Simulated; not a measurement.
Relaxed candidate structures of B2O3:

A. Cmc2₁ (No. 36), oS20; a = 7.8261 Å, b = 4.6243 Å, c = 4.1344 Å, α = β = γ = 90.00°; B 8b (0.335, 0.341, 0.432); O 4a (0.000, 0.245, 0.000); O 8b (0.291, 0.370, 0.081)

B. R-3c, hexagonal axes (No. 167), hR10; a = b = 4.167 Å, c = 12.301 Å, α = β = 90.00°, γ = 120.00°; B 6b (0.000, 0.000, 0.000); B 6a (0.000, 0.000, 0.250); O 18e (0.332, 0.332, 0.250)

C. Ia-3 (No. 206), cI80, bixbyite type; a = b = c = 7.880 Å, α = β = γ = 90.00°; B 8b (0.250, 0.250, 0.250); B 24d (0.000, 0.250, 0.457); O 48e (0.090, 0.127, 0.323)

D. P3₁21 (No. 152), hP15; a = 4.3491 Å, b = 4.3491 Å, c = 8.3715 Å, α = 90.00°, β = 90.00°, γ = 120.00°; B 6c (0.398, 0.166, 0.108); O 6c (0.147, 0.549, 0.460); O 3a (0.159, 0.159, 0.000)

**Question.** Rank these by energy per atom (lowest first), as PBEsol (plane waves to 420 eV, PAW, scalar-relativistic) gives it.

**Answer.** A (reference, the lowest among the structures calculated here), D (+33 meV/atom), B (+754 meV/atom), C (+1.013 eV/atom)

**Question.** Give each candidate's band gap.

**Answer.** No candidate is metallic. A: 8.42 eV (no spin-orbit coupling); B: 4.18 eV (no spin-orbit coupling); C: 6.45 eV (no spin-orbit coupling); D: 6.38 eV (no spin-orbit coupling).

 1 generated cell of layers, chains or molecules, poorly bound without dispersion, is left out. Each run could gain symmetry but not lose that of its start, so entries can be saddle points. From databases, or of a type measured for this composition: Cmc2₁, oS20; P3₁21, hP15; the others are generated cells (placed on structure types, drawn at random, substituted or restacked) that were not matched to a known phase here. The real structure of this composition may not be among these. Energies are at zero temperature and pressure, without zero-point motion. No spin polarisation in the result. Gaps of cells over 8 atoms come from the SCF mesh and high-symmetry points alone.
